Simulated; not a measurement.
ZnSnN2:
Space group R-3m, hexagonal axes (No. 166); a = b = 3.2026 Å, c = 15.6365 Å, α = β = 90.00°, γ = 120.00°

```
atom  site  symmetry       x       y       z
----  ----  --------  ------  ------  ------
Zn      3a       -3m  0.0000  0.0000  0.0000
Sn      3b       -3m  0.0000  0.0000  0.5000
N       6c        3m  0.0000  0.0000  0.2466
```
(The calculation used a cell of 4 atoms; values per cell refer to that cell.)

Relaxed at zero pressure with PBE in a plane-wave PAW code.

**Question.** The volume is raised by 3 % and shape and atoms relax at that volume. What pressure results, and how do the axes share the change?

**Answer.** -4.4 GPa; a 0.9 %, b 0.9 %, c 1.2 %; the energy rises by 5 meV/atom.

**Question.** The gap sampled on the k-mesh is 0.45 eV before. And after?

**Answer.** 0.24 eV.

**Question.** Give the new structure.

**Answer.** 
Space group R-3m, hexagonal axes (No. 166); a = 3.232 Å, b = 3.232 Å, c = 15.818 Å, α = 90.00°, β = 90.00°, γ = 120.00°

```tsv
atom	site	symmetry	x	y	z
Zn	3a	-3m	0.0000	0.0000	0.0000
Sn	3b	-3m	0.0000	0.0000	0.5000
N	6c	3m	0.0000	0.0000	0.2459
```

The phase is kept; no other phase was compared at this pressure.

The start of the workflow was typed in or built on a structure type; neither database checked (COD, Materials Project) lists it. Its standing as an ambient phase is unchecked. Symmetry was held in the PBE relaxation; its stability against distortions is not shown here. Its formation energy is positive at this level, so the cell may be metastable or incomplete. Spin–orbit coupling is left out wherever it is not named.

Potentials: the earlier of the program's two PAW sets.
